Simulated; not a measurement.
InSb (zinc blende), relaxed with r²SCAN (plane waves, PAW): a = b = c = 6.5574 Å, α = β = γ = 90.00°.

- ΔH_f (eV/atom): -0.25
- B₀ by P(V) fit (GPa): 43.4
- K_Hill (GPa): 43.5
- G_Hill (GPa): 22.6
- highest Γ mode, no LO–TO term (cm⁻¹): 174
- Θ_D (K): 204

Problem. The same phase is relaxed and computed with LDA in the same code. What are the cell and these values now?

Solution. a = b = c = 6.450 Å, α = β = γ = 90.00°.

* **ΔH_f (eV/atom)**: -0.09
* **B₀ by P(V) fit (GPa)**: 46.4
* **K_Hill (GPa)**: 46.4
* **G_Hill (GPa)**: 22.1
* **highest Γ mode, no LO–TO term (cm⁻¹)**: 178
* **Θ_D (K)**: 200

All cells were relaxed under the symmetry of their starts (and spin orders); stability against distortions was not tested throughout. Scalar-relativistic: spin–orbit coupling is off unless named, which matters more the heavier the elements.

Potentials: the earlier of the program's two PAW sets. The files were generated under PBE; for other functionals the program regenerates the frozen cores, and for LDA and PBEsol the local potential too.

The program is a plane-wave DFT code.

Formation energies count from the lowest solids of the elements computed at the same level, not from gases.
